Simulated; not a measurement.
ZnO (P6_3mc) was relaxed and computed twice (plane waves, PAW), once with HSE06 and once with PBE.

```
                                                                           run 1                                                                           run 2
--------------------  ----------------------------------------------------------  ------------------------------------------------------------------------------
cell                  a = b = 3.237 Å, c = 15.784 Å, α = β = 90.00°, γ = 120.00°  a = 3.2696 Å, b = 3.2696 Å, c = 15.9633 Å, α = 90.00°, β = 90.00°, γ = 120.00°
gap (eV)                                                                    2.42                                                                            0.67
B₀ by P(V) fit (GPa)                                                         145                                                                             129
```

### Question
Which run used which functional?

### Answer
Run 1 is HSE06, run 2 is PBE.

Built on a structure type that need not be the filed one of that space group: ZnO, P6_3mc (Pearson symbol hP12). Not the usual ambient phase: ZnO, P6_3mc (Pearson symbol hP12). All cells were relaxed under the symmetry of their starts (and spin orders); stability against distortions was not tested throughout.

Potentials: the later of the program's two PAW sets.

The program is a plane-wave DFT code.
